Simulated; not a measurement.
**From formation energies to a reaction energy: Sn4Bi2O**

Theory: DFT PBE, scalar-relativistic, plane waves, PAW. All cells share a 420 eV cutoff and Γ-centred k meshes spaced at most about 0.3 Å⁻¹ (about 0.25 or finer for metals, 2π included). No spin polarisation.

Formation energies are uncorrected and refer to the elements' standard structures at the same level (O₂ as a molecule). The references include grey tin.

All energies are static (0 K, no zero-point motion). No dispersion correction is applied, so the spacing and binding between layers, chains or molecules are poorly described (SnO P4/nmm). These runs have no spin–orbit coupling, which can matter for Bi.

A trial structure of Sn4Bi2O (reached from: random cell; relaxed: space group P6/mmm (No. 191), a = 5.153 Å, c = 9.381 Å) has a formation energy of 0.215 eV/atom. At its composition the lowest mixture among the elements and 15 reference phases computed alike (others may be missing) consists of these:

| phase | source | ΔE_f (eV/atom) |
| --- | --- | --- |
| Sn (solid) | element | 0.000 |
| Bi (solid) | element | -0.002 |
| SnO (P4/nmm) | COD | -1.261 |

The lowest database cell of Bi (-0.002) lies slightly below the reference, hence the non-zero entry.

Task: Write the balanced decomposition and find its energy per atom, per formula unit and per mole of formula units.

Result: Balancing Sn, Bi and O gives Sn4Bi2O → 3 Sn + 2 Bi + SnO. The left side holds 7 atoms, and the products take 3/7 (Sn), 2/7 (Bi) and 2/7 (SnO) of them. The mixture therefore lies at 3/7 × (0.000) + 2/7 × (-0.002) + 2/7 × (-1.261) = -0.361 eV/atom. The reaction energy is -0.361 − (0.215) = -0.576 eV/atom. Times 7 atoms that is -4.032 eV per Sn4Bi2O, and times 96.485 it is -389 kJ per mole of Sn4Bi2O. Decomposition is downhill, so the trial structure is unstable against this mixture.
